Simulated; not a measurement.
Molecular dynamics on a 2×2×1 supercell (16 atoms) of HBr (Cmc2_1), relaxed with r2SCAN+rVV10. Forces come from PBEsol: a Langevin thermostat at fixed volume, 450 K, steps of 1 fs. Computed, non-magnetic; the trajectory is short and the cell small, so nothing here is a converged average.

```yaml
crystal:
  lattice:
    - [6.1125568649, -5.2260178619, 0.0]
    - [6.1125568649, 5.2260178619, 0.0]
    - [0.0, 0.0, 5.3827820055]
  atoms:
    - { symbol: H, position: [0.4700482565, 0.0299517435, 0.1843386583] }
    - { symbol: H, position: [0.0299517435, 0.4700482565, 0.6843386583] }
    - { symbol: Br, position: [0.3713566713, 0.1286433287, -0.0053386583] }
    - { symbol: Br, position: [0.1286433287, 0.3713566713, 0.4946613417] }
    - { symbol: H, position: [0.4700482565, 0.5299517435, 0.1843386583] }
    - { symbol: H, position: [0.0299517435, 0.9700482565, 0.6843386583] }
    - { symbol: Br, position: [0.3713566713, 0.6286433287, -0.0053386583] }
    - { symbol: Br, position: [0.1286433287, 0.8713566713, 0.4946613417] }
    - { symbol: H, position: [0.9700482565, 0.0299517435, 0.1843386583] }
    - { symbol: H, position: [0.5299517435, 0.4700482565, 0.6843386583] }
    - { symbol: Br, position: [0.8713566713, 0.1286433287, -0.0053386583] }
    - { symbol: Br, position: [0.6286433287, 0.3713566713, 0.4946613417] }
    - { symbol: H, position: [0.9700482565, 0.5299517435, 0.1843386583] }
    - { symbol: H, position: [0.5299517435, 0.9700482565, 0.6843386583] }
    - { symbol: Br, position: [0.8713566713, 0.6286433287, -0.0053386583] }
    - { symbol: Br, position: [0.6286433287, 0.8713566713, 0.4946613417] }
kpoints:
  mp_grid: { grid: [2, 2, 2] }
hamiltonian:
  xc: pbesol
scf:
  occupations: { method: fermi_dirac, width: 0.039 }
md:
  ensemble: nvt_langevin
  temperature: 450
  timestep: 1.0
  n_steps: 40
  initial_velocities: maxwell_boltzmann
  seed: 5181
```

Run as `dft run input.yaml --threads 4 --pin off --max-ram 3686MiB --backend cpu --events-out ev --progress --plain --runs-dir out`. Wall time 48 s on 4 threads of Arm Neoverse V2 (shared host), load about 0.6 per core; peak host memory 0.75 GiB.

**Question.** How do temperature and energy develop?

**Answer.** The temperature starts at 422 K, is lowest at step 13 (255 K, 13 fs) and ends at 407 K. The atoms start on their lattice sites with kinetic energy alone, so much of it first passes into potential energy. 
```
step  t (fs)  T (K)  free energy F from step 0 (meV/atom)  kinetic energy (meV/atom)  largest force (eV/Å)
   0       0    422                                   0.0                       54.5                  0.38
   1       1    418                                   1.9                       54.0                  0.86
   2       2    380                                   7.7                       49.1                  1.26
   3       3    347                                  13.7                       44.9                  1.55
   4       4    311                                  17.5                       40.3                  1.76
   5       5    296                                  18.0                       38.2                  1.83
   6       6    318                                  16.6                       41.2                  1.80
   7       7    355                                  14.5                       45.9                  1.68
   8       8    355                                  12.8                       45.9                  1.42
   9       9    344                                  12.6                       44.4                  1.00
  10      10    347                                  14.2                       44.8                  1.18
  11      11    293                                  18.2                       37.8                  1.24
  12      12    271                                  23.1                       35.0                  1.78
  13      13    255                                  25.9                       33.0                  2.53
  14      14    294                                  24.0                       38.0                  2.58
  15      15    341                                  19.6                       44.1                  1.93
  16      16    357                                  17.7                       46.2                  0.94
  17      17    338                                  19.8                       43.7                  1.59
  18      18    327                                  23.5                       42.3                  1.88
  19      19    339                                  26.3                       43.8                  1.72
  20      20    322                                  27.7                       41.6                  1.54
  21      21    304                                  28.4                       39.3                  1.63
  22      22    319                                  29.2                       41.2                  1.64
  23      23    310                                  30.1                       40.0                  1.58
  24      24    322                                  30.4                       41.6                  1.46
  25      25    318                                  29.8                       41.1                  1.29
  26      26    336                                  28.0                       43.4                  1.33
  27      27    381                                  25.1                       49.2                  1.41
  28      28    388                                  22.1                       50.2                  1.42
  29      29    434                                  20.3                       56.1                  1.34
  30      30    437                                  20.4                       56.5                  1.32
  31      31    409                                  21.4                       52.8                  1.87
  32      32    406                                  22.0                       52.5                  2.08
  33      33    408                                  22.2                       52.8                  1.89
  34      34    385                                  22.7                       49.7                  1.76
  35      35    388                                  23.0                       50.1                  2.37
  36      36    399                                  21.8                       51.6                  2.31
  37      37    440                                  20.0                       56.9                  1.60
  38      38    461                                  19.8                       59.6                  1.04
  39      39    418                                  21.8                       54.0                  1.30
  40      40    407                                  24.7                       52.7                  1.44
```

Positions (Å) and forces (eV/Å) at step 40:
```
H    3.152  -2.310   1.259    -0.140   0.186  -0.769
H    2.777   2.383   3.812     0.225  -0.008  -0.298
Br   2.966  -1.378   0.005     0.126  -0.297   0.471
Br   3.036   1.405   2.699    -0.122   0.132   0.043
H    5.956   0.417   0.907     0.112   0.432  -0.350
H    5.760   4.957   3.695     0.411  -0.484  -0.465
Br   6.079   1.436  -0.169    -0.130  -0.588   0.600
Br   6.190   3.932   2.655    -0.366   0.686   0.446
H    6.100  -4.888   1.019    -0.009   0.191  -0.247
H    5.694  -0.673   3.922    -0.122   0.520   0.461
Br   6.020  -3.862  -0.070     0.009  -0.426   0.283
Br   6.093  -1.400   2.765     0.146  -0.346  -0.694
H    9.217  -2.505   0.979    -0.033   1.108  -0.503
H    9.030   2.445   3.692     0.212  -0.565  -0.332
Br   9.186  -1.267  -0.018    -0.097  -1.240   0.718
Br   9.242   1.387   2.583    -0.221   0.699   0.636
```
